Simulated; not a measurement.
CuS, settings compared

input.yaml:

```yaml
crystal:
  lattice:
    - [10.26905226, 0.0, 0.0]
    - [0.0, 3.67399796, 0.0]
    - [0.0, 0.0, 3.8481733]
  atoms:
    - { symbol: Cu, position: [0.122, 0.25, 0.0981] }
    - { symbol: Cu, position: [0.378, 0.75, 0.5981] }
    - { symbol: Cu, position: [0.622, 0.25, 0.4019] }
    - { symbol: Cu, position: [0.878, 0.75, 0.9019] }
    - { symbol: S, position: [0.8507, 0.25, 0.479] }
    - { symbol: S, position: [0.6493, 0.75, 0.979] }
    - { symbol: S, position: [0.3507, 0.25, 0.021] }
    - { symbol: S, position: [0.1493, 0.75, 0.521] }
  symmetry: { tolerance: 0.0003 }
kpoints:
  mp_grid: { grid: [2, 5, 5], shift: [0, 0, 0] }
magnetization:
  spin_polarized: false
scf:
  occupations: { method: fermi_dirac }
hamiltonian:
  pseudopotentials: { kind: paw }
  xc: pbe
basis:
  ecutwfc: 420
output:
  forces: true
  stress: true
  eigenvalues: true
relax:
  max_steps: 40
  cell: {}
```

Launch command:

```bash
dft run input.yaml --threads 1 --pin off --max-ram 2560MiB --backend cpu --events-out ev --progress --plain --runs-dir out
```

Origin of the cell: a known structure type with other elements, at an estimated volume, so it need not be a known compound.

The smearing width isn't typed, so it takes its default of 0.1 eV.

Output of this run (shortened):

```
Pseudopotentials: kind: paw
Pseudopotential: Cu, paw, valence charge 19, recommended cutoff 420 eV (normal), Cu.paw
Pseudopotential: S, paw, valence charge 6, recommended cutoff 420 eV (normal), S.paw
Functional definition: PBE
  exchange = pbe_x(kappa = kappa, mu = beta*pi^2/3)
  correlation = pbe_c(beta = beta)
Crystal: 8 atoms, lattice volume = 145.186 Å³
Basis set: ecut = 420 eV, 2835 PW (Γ), exchange–correlation on 144×50×54 points (8 copies of the dense FFT grid, shifted against one another)
Bands: 60, of which v1, the nominal top of the filled ones, is band 50 counted from 1 (49 counted from 0)
Symmetry: 8 space group operations
Space group: Pnma (ITA 62), of the structure as read, at distance tolerance 1.6e-3 Å
k-points: 18 of 50
[… 4 lines left out …]
Initial density: superposition of atomic densities (neutral atoms: chi_scale 0, normalization atom), corrected by the library's trained network
Functional: x = pbe(κ = 0.804, μ = 0.219515), c = pbe(β = 0.066725)
SCF iter   1: F=—  HF=-30107.051653 eV  Δρ=3.42e-3  dr2=1.45e-2  defer=15
SCF iter   2: F=—  HF=-30107.050452 eV  Δρ=1.29e-3  dr2=2.87e-3  defer=21
SCF iter   3: F=—  HF=-30107.050096 eV  Δρ=7.25e-4  dr2=8.40e-4  defer=21
SCF iter   4: F=—  HF=-30107.050013 eV  Δρ=1.53e-4  dr2=5.28e-5  defer=21
SCF iter   5: F=—  HF=-30107.049998 eV  Δρ=5.35e-5  dr2=7.14e-6  defer=21
SCF iter   6: F=—  HF=-30107.049998 eV  Δρ=1.72e-5  dr2=7.50e-7  defer=21
SCF iter   7: F=—  HF=-30107.049998 eV  Δρ=7.27e-6  dr2=1.13e-7  defer=21
SCF iter   8: F=-30107.049998 eV  HF=-30107.049998 eV  Δρ=2.08e-6  dr2=9.77e-9
relax step   1: F+E_penalty+E_count = -30107.049998 eV  Δ(F+E_penalty+E_count) = +0.000e0 eV  max|allowed force component| = 4.352e-1 eV/Å  Δτ_max = 0.0000 Å  P = -10.112 GPa  Ω = 145.186 Å³ […]
relax step   2: F+E_penalty+E_count = -30108.090054 eV  Δ(F+E_penalty+E_count) = -1.040e0 eV  max|allowed force component| = 3.623e-1 eV/Å  Δτ_max = 0.1098 Å  P = -5.418 GPa  Ω = 128.376 Å³ […]
relax step   3: F+E_penalty+E_count = -30108.625315 eV  Δ(F+E_penalty+E_count) = -5.353e-1 eV  max|allowed force component| = 7.003e-1 eV/Å  Δτ_max = 0.1342 Å  P = +1.293 GPa  Ω = 116.265 Å³ […]
relax step   4: F+E_penalty+E_count = -30109.035910 eV  Δ(F+E_penalty+E_count) = -4.106e-1 eV  max|allowed force component| = 5.838e-1 eV/Å  Δτ_max = 0.1955 Å  P = +4.436 GPa  Ω = 112.010 Å³ […]
relax step   5: F+E_penalty+E_count = -30109.440183 eV  Δ(F+E_penalty+E_count) = -4.043e-1 eV  max|allowed force component| = 3.674e-1 eV/Å  Δτ_max = 0.2000 Å  P = +2.878 GPa  Ω = 113.493 Å³ […]
relax step   6: F+E_penalty+E_count = -30109.667738 eV  Δ(F+E_penalty+E_count) = -2.276e-1 eV  max|allowed force component| = 1.320e-1 eV/Å  Δτ_max = 0.2000 Å  P = +0.953 GPa  Ω = 115.751 Å³ […]
relax step   7: F+E_penalty+E_count = -30109.700304 eV  Δ(F+E_penalty+E_count) = -3.257e-2 eV  max|allowed force component| = 1.100e-2 eV/Å  Δτ_max = 0.0991 Å  P = +0.068 GPa  Ω = 116.765 Å³ […]
relax step   8: F+E_penalty+E_count = -30109.700818 eV  Δ(F+E_penalty+E_count) = -5.136e-4 eV  max|allowed force component| = 1.807e-3 eV/Å  Δτ_max = 0.0141 Å  P = -0.002 GPa  Ω = 116.843 Å³ […]
relax step   9: F+E_penalty+E_count = -30109.689610 eV  Δ(F+E_penalty+E_count) = +1.121e-2 eV  max|allowed force component| = 1.819e-3 eV/Å  Δτ_max = 0.0000 Å  P = +0.002 GPa  Ω = 116.843 Å³  stress off target by 1.83e-2 GPa […]
SCF 9 converged in 7 iterations: F = -30109.689610 eV  dr2 = 1.90e-11
basis re-selected at this cell: Δ(F+E_penalty+E_count) = +1.121e-2 eV, ΔP = +0.003 GPa vs the last step (what re-selecting the basis moved, of the pressure what is left beyond the Pulay corre […]
SCF converged after 7 iterations
Free energy (F): -30109.689610 eV
Harris-Foulkes:  -30109.689610 eV  (|F-HF|=2.18e-11)
Internal energy: -30109.546783 eV  (E = F + TS)
E sigma→0 (E₀):  -30109.618197 eV
Entropy (-TS):   -0.142827 eV (-17.853 meV/atom)
Fermi energy:    11.316784 eV
--- Per-component energies (eV) ---
  E_band       = -1726.718197
  E_kinetic    = 1621.292600
  E_local      = -20471.404400  (includes V_loc(G=0)·N_el)
  E_nonlocal   = 1688.471146
  E_hartree    = 9043.795349
  E_xc         = -742.950632
  E_vxc        = -807.444803  (∫ρ·V_xc dr)
  E_paw        = -9062.756253  (= ΣΔE_a)
  E_vpaw       = -1845.224372  (= ΣTr[D̂ρ^β])
  E_aug_tail   = 0.001064  (compensation charges beyond the density's cutoff)
  E_ewald      = -12185.995657
  E_smearing   = -0.142827  (= −TS)
  Σ components = -30109.689610   (vs F -30109.689610, Δ=0.00e0)
--- Forces (eV/Å), atoms counted from 1 ---
  atom   1  Cu    -0.000003     0.000000     0.001819
  atom   2  Cu     0.000003     0.000000     0.001819
  atom   3  Cu    -0.000003    -0.000000    -0.001819
  atom   4  Cu     0.000003    -0.000000    -0.001819
  atom   5  S      0.000319    -0.000000    -0.000197
  atom   6  S     -0.000319    -0.000000    -0.000197
  atom   7  S      0.000319     0.000000     0.000197
  atom   8  S     -0.000319     0.000000     0.000197
  max |Σ_I F_I| component: 4.34e-19 eV/Å
--- Stress (GPa, compression-positive) ---
        0.010047       0.000000       0.000000
        0.000000       0.013573       0.000000
        0.000000       0.000000      -0.018335
  P = ⅓ Tr σ = 0.0018 GPa (0.018 kbar)
--- Relaxed structure (8 steps of the walk, 8 accepted, 1 SCFs on fresh bases) ---
  F+E_penalty+E_count = -30109.689610 eV   max|allowed force component| = 1.819e-3 eV/Å   (the final SCF, on the basis selected at the relaxed cell)
  cell:  # Å, volume = 116.8429 Å³
    - [9.833371, 0.0, 8.345e-17]
    - [0.0, 3.446084, 0.0]
    - [3.127e-17, 0.0, 3.448053]
  atoms:
    - { symbol: Cu, position: [0.124997, 0.25, 0.249501] }
    - { symbol: Cu, position: [0.375003, 0.750000, 0.749501] }
    - { symbol: Cu, position: [0.624997, 0.25, 0.250499] }
    - { symbol: Cu, position: [0.875003, 0.750000, 0.750499] }
    - { symbol: S, position: [0.874996, 0.25, 0.250372] }
    - { symbol: S, position: [0.625004, 0.750000, 0.750372] }
    - { symbol: S, position: [0.374996, 0.25, 0.249628] }
    - { symbol: S, position: [0.125004, 0.750000, 0.749628] }
```

The same input was run again with these changes:

1. `scf.occupations.width` default → 0.025; `scf.n_extra_bands` default → 16
2. `scf.occupations.method` fermi_dirac → methfessel_paxton; `scf.occupations.width` default → 0.001; `hamiltonian.hubbard` default → { sites: [{ species: Cu, l: d, u_eff: 1.0 }], double_counting: fll }
3. `scf.occupations.width` default → 0.05; `scf.lower_state_search` default → "off"; `kpoints.mp_grid.grid` [2, 5, 5] → [2, 6, 6]
4. `crystal.lattice` scaled; `scf.max_iter` default → 75

```csv
run,end,SCF iterations,volume (Å³/atom),max force component (eV/Å),gap on mesh (eV),moment (μB),ΔE(σ→0) (meV/atom)
base,converged,62,14.61,0.002,none,–,0
1,converged,62,14.59,0.003,none,–,0.61
2,converged,65,14.62,0.002,none,–,–
3,converged,62,14.61,0.001,none,–,13.99
4,converged,154,14.61,0.000,none,–,–
```

Energies are compared only where functional, datasets, charge and starting cell are the same.

Caveats of the base run: no moments, though an odd count or open d shells may carry them; the k mesh is coarse if the cell is a metal; the relaxation held the start's symmetry, so the end may be a saddle point.

Run 4: no dispersion correction, so spacings can come out too large where layers or molecules are weakly bound.

The base run took 100 s of wall time on 1 CPU thread(s) of a shared host, from the program's own first density.
